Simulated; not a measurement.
Values for one crystal, relaxed and computed with PBEsol in a plane-wave PAW code; other levels are named.

Volume per atom: 17.59 Å³
Electronic character: metallic (no gap)
Bulk modulus (Birch–Murnaghan fit): 2430 kbar
Mechanical stability: stable (all eigenvalues of C positive)
Density of states at the Fermi level: 1.3 states/eV per atom (mean over ±0.08 eV)
Elastic constants (relaxed ions, GPa): C11 = 337, C12 = 196, C44 = 3.7
Zone-centre stability: no imaginary mode at Γ

### Question
Which of these materials gives this?
A) MoRu, rock salt
B) NiBi3, Cu3Au type
C) PtW, rock salt
D) AlRu, rock salt

### Answer
C, PtW, rock salt

Space group Fm-3m (rock salt). The start of the workflow was typed in or built on a structure type; neither database checked (COD, Materials Project) lists it. Its standing as an ambient phase is unchecked. Symmetry was held in the PBEsol relaxation. No spin polarisation was allowed. Its formation energy is positive at this level, so the cell may be metastable or incomplete. As this level gives no gap, shear constants depend on the k-mesh and smearing (Fermi–Dirac, 0.1 eV here). Scalar-relativistic: spin–orbit coupling is off unless named, which matters more the heavier the elements.

Potentials: the earlier of the program's two PAW sets. The files were generated under PBE; for other functionals the program regenerates the frozen cores, and for LDA and PBEsol the local potential too.
